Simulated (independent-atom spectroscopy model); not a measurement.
# X-ray reflectivity of WO₃ / W / CuO / Si

Simulated: specular X-ray reflectivity by Parratt recursion with Névot-Croce roughness and Henke factors; no beam divergence or background; θ is the grazing angle of incidence, not 2θ. Photon energy 8047.8 eV; layers from the top.

| layer | density (g/cm³) | thickness (nm) | roughness of its top (nm) |
| --- | --- | --- | --- |
| WO₃ | 6.36 | 42.7 | 0.91 |
| W | 16.55 | 2.14 | 0.55 |
| CuO | 5.97 | 21.3 | 0.71 |
| Si | 2.33 | substrate | 0.84 |

(θ (°), log₁₀ R): (0.060, -0.01), (0.070, -0.01), (0.080, -0.01), (0.090, -0.02), (0.100, -0.02), (0.110, -0.02), (0.120, -0.02), (0.130, -0.02), (0.140, -0.03), (0.150, -0.03), (0.160, -0.03), (0.170, -0.03), (0.180, -0.04), (0.190, -0.04), (0.200, -0.04), (0.210, -0.05), (0.220, -0.05), (0.230, -0.06), (0.240, -0.06), (0.250, -0.07), (0.260, -0.07), (0.270, -0.08), (0.280, -0.09), (0.290, -0.11), (0.300, -0.13), (0.310, -0.16), (0.320, -0.22), (0.330, -0.36), (0.340, -0.60), (0.350, -0.53), (0.360, -0.70), (0.370, -1.09), (0.380, -1.43), (0.390, -1.03), (0.400, -0.76), (0.410, -0.80), (0.420, -1.15), (0.430, -2.51), (0.440, -1.65), (0.450, -1.15), (0.460, -1.05), (0.470, -1.14), (0.480, -1.33), (0.490, -1.66), (0.500, -2.34), (0.510, -2.74), (0.520, -1.72), (0.530, -1.33), (0.540, -1.19), (0.550, -1.21)

The reflectivity stays below one half from 0.33° on. Away from its ends the grid shows 4 minima deeper than 0.02 in log₁₀ R, and log₁₀ R is -1.2 at 0.55°.
